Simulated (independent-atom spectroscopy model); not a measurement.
# Sr₈Cr₃N₈: ion backscattering

Material: Sr₈Cr₃N₈, density 4.321 g/cm³ (from a DFT-relaxed cell). Simulated ion backscattering from a thin film (Rutherford cross sections with L'Ecuyer screening, mean atomic weights, no energy loss or resonances); ideal resolution, and atoms about as light as the ion give no peak.

Input settings:

```yaml
task: "rbs"
elements: ["Sr", "Cr", "N"]
counts: [8, 3, 8]
density: 4.321   # g/cm^3
ion: "He"
ion_energy: 2.0   # MeV
scattering_angle: 165   # deg
```

Conditions: 2 MeV ⁴He ions, scattering angle 165°.

| energy (keV) | assignment | relative intensity | kinematic factor | cross section (b/sr) |
| --- | --- | --- | --- | --- |
| 629 | N | 2.9 | 0.3147 | 0.0557 |
| 1477 | Cr | 14.9 | 0.7384 | 0.761 |
| 1671 | Sr | 100.0 | 0.8355 | 1.92 |

Q: How do the shares of the listed intensity compare with the atomic fractions?

A: Sr: 84.9 % of the intensity, 42.1 % of the atoms; Cr: 12.6 % of the intensity, 15.8 % of the atoms; N: 2.5 % of the intensity, 42.1 % of the atoms. The Rutherford cross section grows roughly as Z².
